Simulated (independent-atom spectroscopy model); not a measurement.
## DyAlCo₄: electron backscattering and penetration

Material: DyAlCo₄, density 8.326 g/cm³ (from a DFT-relaxed cell). Monte Carlo simulation with 6000 electron tracks, free-atom Dirac elastic cross sections and the Joy-Luo stopping power; no straggling, secondaries or channelling.

Input settings:

```yaml
task: "sem"
elements: ["Dy", "Al", "Co"]
counts: [1, 1, 4]
density: 8.326   # g/cm^3
beam_energy: [7, 10, 20]   # keV
tilt: 0   # deg
```

Beam tilt 0° from the normal.

```tsv
beam (keV)	backscatter coefficient	mean exit energy / beam energy	depth holding 99 % of tracks (nm)	median deposition depth (nm)	radius holding 90 % of exits (nm)
7	0.35	0.71	210	63	110
10	0.34	0.72	360	110	190
20	0.34	0.71	1100	340	630
```

Run: 1.3 s of CPU time on 1 thread of Intel(R) Xeon(R) Processor @ 2.60GHz (shared host), peak memory 0.87 GiB.
